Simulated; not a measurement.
**TaN (rock salt): frozen-phonon scan**

Starting cell, TaN (rock salt):

```yaml
crystal:
  lattice:
    - [0.00000, 4.39630, 4.39630]
    - [2.19815, 0.00000, 2.19815]
    - [2.19815, 2.19815, 0.00000]
  atoms:
    - { symbol: N, position: [0.00000, 0.00000, 0.00000] }
    - { symbol: N, position: [0.50000, 0.00000, 0.00000] }
    - { symbol: Ta, position: [0.25000, 0.50000, 0.50000] }
    - { symbol: Ta, position: [0.75000, 0.50000, 0.50000] }
```

A phonon eigenvector at L = (0.5, 0.0, 0.0) is frozen into this cell: atom i moves by Q times the vector below, so Q is the largest atomic displacement, in Å. The cell is held. (q is in reciprocal vectors of the primitive cell; the cell shown is doubled to hold the pattern.)

```tsv
atom	x	y	z
N1	0.577	-0.577	-0.577
N2	-0.577	0.577	0.577
```

Atoms not listed stay in place.

These are r2SCAN (plane waves to 500 eV, PAW, scalar-relativistic) values and carry that method's errors. k mesh 9×18×18 (Γ-centred), Fermi-Dirac smearing 0.05 eV. Energies are smeared free energies. Stress and pressure are positive under compression. With partly filled bands, energies and forces of such displacements shift with the k mesh and the smearing. Spin-orbit coupling is left out, though Ta is heavy. TaN is run without spin polarisation. TaN was relaxed with its symmetry unable to fall, and this rock-salt cell is a saddle point: it has imaginary phonons at X, though none at L. This is a high-temperature form of TaN. The zero of ΔE is the undisplaced structure.

| Q (Å) | ΔE (meV/cell) | P (GPa) | −dE/dQ from forces (eV/Å) |
|---|---|---|---|
| -0.100 | 117 | 1.9 | 2.389 |
| -0.083 | 81 | 1.3 | 1.962 |
| -0.067 | 52 | 0.9 | 1.554 |
| -0.050 | 29 | 0.5 | 1.159 |
| -0.033 | 13 | 0.2 | 0.771 |
| -0.017 | 3 | 0.1 | 0.386 |
| 0.000 | 0 | 0.0 | 0.000 |
| 0.017 | 3 | 0.1 | -0.386 |
| 0.033 | 13 | 0.2 | -0.771 |
| 0.050 | 29 | 0.5 | -1.159 |
| 0.067 | 52 | 0.9 | -1.554 |
| 0.083 | 81 | 1.3 | -1.962 |
| 0.100 | 117 | 1.9 | -2.389 |

Derived quantities:

The energy at Q = 0.100 Å comes out as 117 meV/cell. Space group of the distorted cell: R-3m (No. 166), lowered from Fm-3m. Symmetry of the curve: even: the same for both signs. Shape of the curve: a single well with its minimum at or next to zero displacement. Harmonic wavenumber from the curvature (finite differences): 474 cm⁻¹. Wavenumber by perturbation theory (DFPT, on the primitive cell with the equivalent 18×18×18 k mesh): 474 cm⁻¹.

(For displaced atoms, the force is minus the slope of the energy, and its curvature is a force constant, which sets phonon frequencies.)
